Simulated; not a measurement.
**Computed properties of HfSO**

HfSO:
```
HfSO
1.0
    5.68060     0.00000     0.00000
    0.00000     5.68060     0.00000
    0.00000     0.00000     5.68060
Hf S O
4 4 4
Direct
  0.67995   0.82005   0.17995
  0.82005   0.17995   0.67995
  0.17995   0.67995   0.82005
  0.32005   0.32005   0.32005
  0.91880   0.41880   0.08120
  0.58120   0.58120   0.58120
  0.41880   0.08120   0.91880
  0.08120   0.91880   0.41880
  0.40481   0.59519   0.09519
  0.09519   0.40481   0.59519
  0.90481   0.90481   0.90481
  0.59519   0.09519   0.40481
```

Space group P2_13 (No. 198); conventional cell a = b = c = 5.6806 Å, α = β = γ = 90.00°.

Method: the unnamed program at the r²SCAN level (PAW). The cell and atoms are relaxed at this level. Other levels are named where they apply.

Cell and energy:

- Volume per atom: 15.28 Å³
- Density: 8.21 g/cm³
- Formation energy from the elements (no fitted shifts): -2.79 eV/atom

Electronic structure:

* **Band gap**: 3.29 eV (indirect)
* **Valence-band maximum**: at Γ
* **Conduction-band minimum**: on the Γ–R line, 80 % of the way from Γ (8 equivalent valleys)
* **Smallest direct gap on the standard path**: 4.00 eV
* **Electron effective mass**: 0.88, 0.97, 0.97 mₑ (principal values)
* **HSE06 gap on the r²SCAN cell**: 4.01 eV

Mechanics:

- Bulk modulus (Birch–Murnaghan fit): 151 GPa
- Pressure derivative B′: 4.5
- Elastic constants (relaxed ions, GPa): C11 = 236, C12 = 109, C44 = 65.9
- Mechanical stability: stable (all eigenvalues of C positive)
- Hill bulk and shear moduli: 151 and 64.9 GPa
- Young's modulus: 170 GPa
- Poisson's ratio: 0.31
- Debye temperature from the elastic constants: 377 K
- Piezoelectric stress constants (proper, relaxed ions, C/m²): e14 = e25 = e36 = -0.62

Phonons:

- Highest zone-centre frequency (without LO–TO term): 597 cm⁻¹
- Zone-centre stability: no imaginary mode at Γ

Charges:

Bader charges: Hf +2.53, S -1.20, O -1.33 e

The first step of the workflow began from a Materials Project structure, measured or hypothetical; the Crystallography Open Database copy checked does not list it. Whether it is the stable phase at ambient conditions was not checked. The r²SCAN relaxation kept the symmetry of its start. No spin polarisation was allowed. Signs of piezoelectric constants follow the polarity of the cell as given. The references are the lowest solids computed at this level, not always the standard phases (solids in place of the gases). Scalar-relativistic: spin–orbit coupling is off unless named, which matters more the heavier the elements.

Potentials: the later of the program's two PAW sets.
